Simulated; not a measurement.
MoSe₂:
```
CELL_PARAMETERS angstrom
      5.89173     0.00000     0.00000
     -2.94587     5.10239     0.00000
      0.00000     0.00000    33.00000
ATOMIC_POSITIONS crystal
  Se 0.00000 0.65628 0.44703
  Se 0.34372 0.34372 0.44703
  Se 0.65628 0.00000 0.44703
  Mo 0.71550 0.71550 0.49700
  Mo 0.00000 0.28450 0.49700
  Mo 0.28450 0.00000 0.49700
  Se 0.00000 0.00000 0.55297
  Se 0.33333 0.66667 0.54345
  Se 0.66667 0.33333 0.54345
```
Free-standing layer in the xy plane with vacuum along z and no interaction between images.

Relaxed with PBE. Special points in fractions of this cell's reciprocal vectors: Γ (0.000, 0.000, 0.000); M (0.500, 0.000, 0.000); K (0.333, 0.333, 0.000).

**Question.** List the band energies nearest the Fermi level at these points for the unnamed program at the PBE level (PAW).

**Answer.** In eV from the Fermi level; about four levels below and three above (degenerate sets whole), none deeper than 8.9 eV; points with the same levels are listed once.

```
k                          below           above
-  -----------------------------  --------------
Γ   -0.85 -0.85 -0.02 -0.02 0.00  0.26 0.26 1.33
M        -1.34 -1.24 -0.80 -0.68  0.35 0.41 0.56
K  -1.65 -1.65 -1.18 -1.05 -1.05  0.23 0.51 0.51
```

Space group P31m (trimerised 1T (√3×√3)-type). The layer was typed in or built on a layer type; whether it exists free-standing was not checked. Symmetry was held in the PBE relaxation; whether a distortion lowers the energy is not shown. No spin polarisation was allowed. A small band overlap can be real or an error of a semilocal functional. The Fermi level of a semimetal is unsure by some 0.05 eV on such meshes. Spin–orbit coupling is left out wherever it is not named.

Potentials: the later of the program's two PAW sets.
